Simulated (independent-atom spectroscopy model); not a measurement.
# Electron backscattering and penetration of CdAsPd₅

Material: CdAsPd₅, density 10.525 g/cm³ (from a DFT-relaxed cell). Monte Carlo simulation with 6000 electron tracks, free-atom Dirac elastic cross sections and the Joy-Luo stopping power; no straggling, secondaries or channelling.

Beam tilt 0° from the normal.

| beam (keV) | backscatter coefficient | mean exit energy / beam energy | depth holding 99 % of tracks (nm) | median deposition depth (nm) | radius holding 90 % of exits (nm) |
| --- | --- | --- | --- | --- | --- |
| 3 | 0.37 | 0.72 | 51 | 15 | 23 |
| 7 | 0.37 | 0.73 | 170 | 50 | 87 |
| 25 | 0.39 | 0.73 | 1300 | 380 | 690 |

Run: 1.1 s of CPU time on 1 thread of Intel(R) Xeon(R) Processor @ 2.60GHz (shared host), peak memory 0.87 GiB.
